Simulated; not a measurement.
Crystals of one structure type (CsCl type), relaxed and computed with DFT-PBEsol with PAW potentials.

| crystal | a (Å) | ΔH_f (eV/atom) | highest Γ mode, no LO–TO term (cm⁻¹) | B₀ by P(V) fit (GPa) |
|---|---|---|---|---|
| BAs | 2.903 | 1.44 | 0 (acoustic; the optical modes are imaginary) | 115 |
| TiAs | 3.152 | -0.65 | 187 | 133 |
| NbAs | 3.180 | -0.51 | 177 | 182 |
| AsRu | 3.040 | -0.03 | 142 | 220 |
| InAs | 3.506 | 0.17 | 90 | 66.0 |
| TaAs | (withheld) | (withheld) | (withheld) | (withheld) |

Q: Complete the blanks.

A: 
- TaAs, a (Å): 3.179
- TaAs, ΔH_f (eV/atom): -0.35
- TaAs, highest Γ mode, no LO–TO term (cm⁻¹): 165
- TaAs, B₀ by P(V) fit (GPa): 195

Constructed cells (a structure type filled with these elements, in neither database checked): TiAs, CsCl type; NbAs, CsCl type; AsRu, CsCl type; InAs, CsCl type; TaAs, CsCl type. Typed or built starts, not in the databases checked: BAs, CsCl type. The CsCl type is not the usual ambient phase of any of these six compounds. Unstable at this level: BAs, CsCl type. TiAs, CsCl type, is borderline: its shear constant C₄₄ came out at −3.5 GPa on one k-mesh and smearing, and so small a value in a metal can change sign with either. All cells were relaxed under the symmetry of their starts (and spin orders); stability against distortions was not tested throughout. Named crystals with no word on spin ran without spin polarisation. Spin–orbit coupling is left out wherever it is not named.

Potentials: the earlier of the program's two PAW sets. The files were generated under PBE; for other functionals the program regenerates the frozen cores, and for LDA and PBEsol the local potential too.

Formation energies count from the lowest solids of the elements computed at the same level, not from gases.
